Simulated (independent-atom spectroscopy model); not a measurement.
# X-ray reflectivity of SiC / MgO

Model calculation of the specular X-ray reflectivity by Parratt recursion with Névot-Croce roughness and Henke factors; no beam divergence or background; θ is the grazing angle of incidence, not 2θ. Photon energy 8047.8 eV; layers from the top.

| layer | density (g/cm³) | thickness (nm) | roughness of its top (nm) |
| --- | --- | --- | --- |
| SiC | 2.97 | 3.52 | 0.15 |
| MgO | 3.58 | substrate | 0.65 |

```
θ (°)  log₁₀ R
  0.1    -0.01
 0.15    -0.01
  0.2    -0.01
 0.25    -0.03
  0.3    -0.80
 0.35    -1.38
  0.4    -1.78
 0.45    -2.11
  0.5    -2.38
 0.55    -2.61
  0.6    -2.81
 0.65    -2.97
  0.7    -3.10
 0.75    -3.21
  0.8    -3.29
 0.85    -3.37
  0.9    -3.44
 0.95    -3.50
    1    -3.57
 1.05    -3.63
  1.1    -3.70
 1.15    -3.77
  1.2    -3.84
 1.25    -3.91
  1.3    -3.99
 1.35    -4.07
  1.4    -4.15
 1.45    -4.23
  1.5    -4.31
 1.55    -4.39
  1.6    -4.46
 1.65    -4.53
  1.7    -4.60
 1.75    -4.66
  1.8    -4.72
 1.85    -4.77
  1.9    -4.82
 1.95    -4.87
    2    -4.91
 2.05    -4.95
  2.1    -4.99
 2.15    -5.02
  2.2    -5.06
 2.25    -5.10
  2.3    -5.14
 2.35    -5.18
  2.4    -5.22
 2.45    -5.26
  2.5    -5.30
 2.55    -5.34
```

The reflectivity stays below one half from 0.3° on. Away from its ends the grid shows no minima deeper than 0.02 in log₁₀ R, and log₁₀ R is -5.3 at 2.55°.
